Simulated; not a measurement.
Bulk modulus by a P(V) fit from LDA minus that from PBE (% of the latter), each on its own relaxed cell (plane waves, PAW; no spin–orbit coupling, no Hubbard U), over 12 phases of the class «transition-metal oxides»: what sign and size do you expect?

Mean 22 %, median 19 %, mean absolute 22 %; eight in ten lie between 12 and 32 %, and 100 % are above zero.

Some cases that may be named, with their rank among the 12 from the lowest: TiO2, anatase 11 % (rank 1); HfO2, fluorite 15 % (rank 3); BaHfO3, cubic perovskite 18 % (rank 6); TiO2, rutile 20 % (rank 7); Ag2O, Pn-3m (Ag on 4c, O on 2a) 47 % (rank 12).

The phases are those computed here (of each formula those with measured values and the lowest at some level), not a balanced benchmark, and neither functional is the truth. Pairs that end in unlike spin orders or unlike minima (c/a over 6 % apart, 30 % for weakly bound crystals), magnets with 4f shells, solids of gases and phases set aside for tests are left out.

Not the usual ambient phase: HfO2, fluorite. Unstable at this level: HfO2, fluorite with LDA; HfO2, fluorite with PBE; TiO2, rutile with PBE; Ag2O, Pn-3m (Ag on 4c, O on 2a) with LDA. All cells were relaxed under the symmetry of their starts (and spin orders); stability against distortions was not tested throughout. Named crystals with no word on spin ran without spin polarisation. Spin–orbit coupling is left out wherever it is not named.

Potentials: the later of the program's two PAW sets.

The program is a plane-wave DFT code.
